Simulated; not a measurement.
Input:

CdCl$_{2}$:
Space group R-3m, hexagonal axes (No. 166); a = b = 3.8602 Å, c = 18.2298 Å, α = β = 90.00°, γ = 120.00°

```json
[
 {"atom": "Cd", "site": "3a", "symmetry": "-3m", "x": "0.0000", "y": "0.0000", "z": "0.0000"},
 {"atom": "Cl", "site": "6c", "symmetry": "3m", "x": "0.0000", "y": "0.0000", "z": "0.2549"}
]
```
(The calculation used a cell of 3 atoms; values per cell refer to that cell.)

This is the r²SCAN-relaxed structure.

Question: All from r²SCAN (plane waves, PAW), unless another level is named. Estimate the smallest direct gap on the standard path.

Answer: 4.34 eV.

Question: Give the formation energy from the elements (no fitted shifts).

Answer: -1.31 eV/atom.

Question: And the conduction-band minimum?

Answer: at Γ.

The cell is a constructed one: a structure type filled with these elements; the Crystallography Open Database files this formula in space group No. 166, but the cells were not matched. Whether it is the stable phase at ambient conditions was not checked. The r²SCAN relaxation kept the symmetry of its start; its stability against distortions is not shown here. A crystal of weakly bound layers computed without a dispersion correction: the cell and the soft elastic constants depend strongly on that. The references are the lowest solids computed at this level, not always the standard phases (solids in place of the gases). Spin–orbit coupling is left out wherever it is not named.

Potentials: the later of the program's two PAW sets.
